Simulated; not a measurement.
# How far is PAW off for NbAu2?

```xyz
3
Lattice="4.6145 0.0000 0.0000 -2.3073 3.9963 0.0000 0.0000 0.0000 2.7209" Properties=species:S:1:pos:R:3 pbc="T T T"
Nb    0.0000    0.0000    0.0000
Au    0.0000    2.6642    1.3604
Au    2.3073    1.3321    1.3604
```

Atoms are numbered in the order listed.

The cell is COD entry 1510445, as deposited and not checked against the literature; nothing was relaxed. The listed cell was then made from it by scaling, straining or moving an atom.

Spin polarisation is left out, and whether a magnetic state lies lower isn't shown here.

Spin–orbit coupling is left out, though it moves levels of the heavy atoms by tenths of an eV or more.

Methods: DFT, PBEsol, PAW with the program's default frozen-core files, scalar-relativistic; DFT, PBEsol, all-electron PAW with datasets made for the crystal, scalar-relativistic; DFT, PBEsol, all-electron LAPW, scalar-relativistic.

For PAW: a Γ-centred 8×8×12 k mesh, Fermi–Dirac smearing of 0.03 eV, cutoff 420 eV, no spin polarisation; the PAW files were made with PBE, and the program remakes their frozen cores for this functional. The crystal-made all-electron datasets (AE datasets) take a cutoff of 280 eV at this cell. LAPW targets a basis error of 0.5 meV/atom. The runs share mesh, smearing and spin set-up. Plane-wave (PAW) pressures include the program's estimate of the Pulay term.

Stress and pressure are positive in compression.

The change that made this cell: volume scaled by 0.99.

Spin–orbit coupling is left out, which moves gradients at and beside heavy atoms by some per cent and at worst by a factor of two.

In a metal, gradients converge slowly with the k mesh: the values move by tens of per cent from one mesh to another, at times in sign, so only the comparison on one mesh counts.

```json
{"quantity": "pressure (GPa)", "PAW": "1.23", "AE datasets": "1.21", "LAPW": "1.21"}
{"quantity": "stress xx (GPa)", "PAW": "1.11", "AE datasets": "1.08", "LAPW": "1.08"}
{"quantity": "stress zz (GPa)", "PAW": "1.48", "AE datasets": "1.46", "LAPW": "1.47"}
{"quantity": "largest principal field gradient Vzz at Nb1 (10²¹ V/m²)", "PAW": "-2.00", "AE datasets": "?", "LAPW": "–"}
{"quantity": "largest principal field gradient Vzz at Au2 (10²¹ V/m²)", "PAW": "9.22", "AE datasets": "9.60", "LAPW": "–"}
```

**Question.** Give the missing entry: row "largest principal field gradient Vzz at Nb1 (10²¹ V/m²)", column "AE datasets".

**Answer.** -2.17.

Cost: 3 timed runs behind this (inputs of 3 atoms) took 8.1 s to 2 min of wall time each, on one thread of Arm Neoverse V2. Launch command: `dft run input.yaml --threads 1 --pin off --max-ram 4096MiB --backend cpu --events-out ev --progress --plain --runs-dir out`. The hosts were shared, and the program was a development build.
